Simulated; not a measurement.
Task: Each is relaxed and computed with an electronic-structure code at the PBEsol level (PAW). Which is the only one with a gap?
A) SnC, CsCl type
B) SnMo2C, P6_3/mmc (Sn on 2d, Mo on 4f, C on 2a)
C) ZnSnN2, R-3m (Zn on 3a, Sn on 3b, N on 6c)
D) SnGe, Pmma (Ge on 2e, Ge on 2f, Sn on 2e, Sn on 2f)

Result: C, ZnSnN2, R-3m (Zn on 3a, Sn on 3b, N on 6c). ZnSnN2: gap 0.68 eV (indirect); SnMo2C: metal; SnGe: metal; SnC: metal. Constructed cells (a structure type filled with these elements, in neither database checked): SnC, CsCl type. Typed or built starts, not in the databases checked: ZnSnN2, R-3m (Zn on 3a, Sn on 3b, N on 6c); SnMo2C, P6_3/mmc (Sn on 2d, Mo on 4f, C on 2a); SnGe, Pmma (Ge on 2e, Ge on 2f, Sn on 2e, Sn on 2f). Unstable at this level: ZnSnN2, R-3m (Zn on 3a, Sn on 3b, N on 6c); SnC, CsCl type. All cells were relaxed under the symmetry of their starts (and spin orders); stability against distortions was not tested throughout. Rows with no word on spin ran without spin polarisation. Spin–orbit coupling is left out wherever it is not named.

Potentials: the earlier of the program's two PAW sets. The files were generated under PBE; for other functionals the program regenerates the frozen cores, and for LDA and PBEsol the local potential too.
